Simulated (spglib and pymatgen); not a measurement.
Space group Fm-3m (No. 225); a = b = c = 6.635 Å, α = β = γ = 90.00°

```
atom  site  symmetry       x       y       z
----  ----  --------  ------  ------  ------
Mg      8c      -43m  0.2500  0.2500  0.2500
H      24e      4m.m  0.0000  0.0000  0.2538
Os      4a      m-3m  0.0000  0.0000  0.0000
```

Problem. What layers does a cut along (111) meet, and what is the surface unit cell?

Solution. Surface mesh 4.692 Å × 4.692 Å, angle 120.0°, area 19.06 Å². The stacking repeats (up to a lateral shift) every 3.831 Å. Layers (atoms within 0.1 Å grouped), per mesh:

```csv
layer,height (Å),atoms,gap to next (Å)
1,0.00,H3 Mg,0.97
2,0.97,Os,0.97
3,1.94,Mg H3,1.89
```

The structure is the DFT-relaxed one (GGA, GGA+U or r2SCAN) of Materials Project entry mp-643002. By spglib and pymatgen, symprec 0.01 Å.
